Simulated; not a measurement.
Values for one crystal, relaxed and computed with PBEsol in a plane-wave PAW code; other levels are named.

| Quantity | Result |
|---|---|
| Volume per atom | 13.81 Å³ |
| Band gap | 3.28 eV (indirect) |
| Electron effective mass | 0.44 mₑ (isotropic) |
| Conduction-band minimum | at Γ |
| Bulk modulus (Birch–Murnaghan fit) | 31.0 GPa |
| Formation energy from the elements (no fitted shifts) | -2.65 eV/atom |
| Valence-band maximum | on the M–Γ line, 59 % of the way from M |

Question: Which compound is it?
(A) HfSiO4, I4_1/amd (Hf on 4a, Si on 4b, O on 16h)
(B) SiO2, P3_121 (Si on 3a, O on 6c)
(C) CaO, P4/nmm (Ca on 2c, O on 2a)
(D) ZrO2, P4_2/nmc (Zr on 2a, O on 4d)

Answer: C, CaO, P4/nmm (Ca on 2c, O on 2a)

The start of the workflow was typed in or built on a structure type; neither database checked (COD, Materials Project) lists it. It is not the phase usual at ambient conditions (space group No. 225). The PBEsol relaxation kept the symmetry of its start. At this level the phase is dynamically unstable (imaginary phonons). The volume moved by -18 % from the start of the relaxation. The references are the lowest solids computed at this level, not always the standard phases (solids in place of the gases).

Potentials: the earlier of the program's two PAW sets. The files were generated under PBE; for other functionals the program regenerates the frozen cores, and for LDA and PBEsol the local potential too.
